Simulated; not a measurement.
## How far is this KRb2 from the hull?

All numbers below come from DFT PBE, scalar-relativistic, plane waves, PAW. All cells share a 420 eV cutoff and Γ-centred k meshes spaced at most about 0.3 Å⁻¹ (about 0.25 or finer for metals, 2π included). No spin polarisation.

Formation energies are uncorrected and refer to the elements' standard structures at the same level.

Temperature and zero-point effects are left out.

The competitors are the elements and 2 reference phases of this chemical system (from databases or known types: K3Rb, KRb3), relaxed at the same level; other known phases may be missing.

The candidate was reached from: SrCl2 type (Fm-3m).

```cif
data_structure
_symmetry_space_group_name_H-M 'P 1'
_symmetry_Int_Tables_number 1
_cell_length_a 7.5123
_cell_length_b 7.5123
_cell_length_c 7.5123
_cell_angle_alpha 60.000
_cell_angle_beta 60.000
_cell_angle_gamma 60.000
_cell_volume 299.78
loop_
_atom_site_label
_atom_site_type_symbol
_atom_site_fract_x
_atom_site_fract_y
_atom_site_fract_z
_atom_site_occupancy
K1 K 0.00000 0.00000 0.00000 1
Rb1 Rb 0.75000 0.75000 0.75000 1
Rb2 Rb 0.25000 0.25000 0.25000 1
```

Question: Is it stable, and against what?

Answer: Not stable. Its formation energy is 0.106 eV/atom. The lowest competing mixture at this composition is this:

```
phase  space group   source  share of atoms  ΔE_f (eV/atom)
    K            -  element          0.3333         -0.0013
   Rb            -  element          0.6667         -0.0019
```

The lowest database cells of K (-0.0013) and Rb (-0.0019) lie slightly below the reference, hence the non-zero entries.

The mixture lies at -0.002 eV/atom, and the candidate lies 108 meV/atom above it (107 meV/atom from unrounded values). The candidate matches no cell in the subsets of the Crystallography Open Database and the Materials Project at hand. It is metastable at best. Whether it is a true minimum wasn't tested by phonons. It has the fluorite type.
